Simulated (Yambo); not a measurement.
Yambo run on Ca3PN (anti-perovskite, space group Pm-3m, No. 221). The wavefunctions are PBEsol (pw.x of Quantum ESPRESSO, ONCV potentials, scalar-relativistic) ones on a 4×4×4 mesh (20 occupied bands); a = b = c = 4.712 Å, α = β = γ = 90.00°.

Yambo input:

```
rim_cut
gw0
dyson
el_el_corr
HF_and_locXC
ppa
em1d
RandQpts= 1000000
RandGvec= 1 Ry
EXXRLvcs= 84 Ry
VXCRLvcs= 336 Ry
Chimod= "HARTREE"
% BndsRnXp
 1 | 152 |
%
NGsBlkXp= 7 Ry
% LongDrXp
 1.0 | 1.0 | 1.0 |
%
PPAPntXp= 10 eV
% GbndRnge
 1 | 152 |
%
GTermKind= "BG"
DysSolver= "n"
ExtendOut
% QPkrange
 1 | 1 | 20 | 21 |
%
```

k points by index: 1 = Γ.

The o-*.qp file then holds:

```
#    K-point    Band    Eo [eV]    E [eV]    E-Eo [eV]    Vxc [eV]    Vnlxc [eV]    Sc|Eo [eV]    Sc|E [eV]    dSc/dw|Eo [eV]    Re(Z)    Im(Z)
#
    1    20    0.000000    -0.277563    -0.277563    -14.13306    -16.58572    2.072531    2.175093    -10.04865    0.730303    -0.002257
    1    21    0.760232    1.399032    0.638800    -9.886800    -5.279524    -3.778340    -3.968476    -8.096578    0.770681    -0.002116
```
(The two width columns are left out.) Convergence of these settings isn't established.

Geometry of the Materials Project entry, not relaxed at this level.
